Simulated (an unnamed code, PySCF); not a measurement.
**Question.** A design asks for orbital gap 6.7 to 9.5 eV (CAM-B3LYP/def2-TZVPD, PySCF); vertical ionisation energy (to the doublet) 8.2 to 11 eV (CCSD(T)/CBS(def2-TZVPPD,def2-QZVPPD), the unnamed code); dipole moment 4 to 5.5 D (PBE/def2-TZVPD, PySCF). Which of the computed substances qualify?

**Answer.** One answer among several that fit: 

| substance | orbital gap | vertical ionisation energy (to the doublet) | dipole moment | conditions |
|---|---|---|---|---|
| ClTl (SMILES [Cl][Tl]) | 7.64 eV | 9.69 eV | 4.55 D | gas phase, geometry B3LYP-D3(BJ)/def2-TZVP; geometry B3LYP-D3(BJ)/def2-TZVP (unnamed code). Frozen core, no spin-orbit coupling |

Stability and synthesis are not judged here.
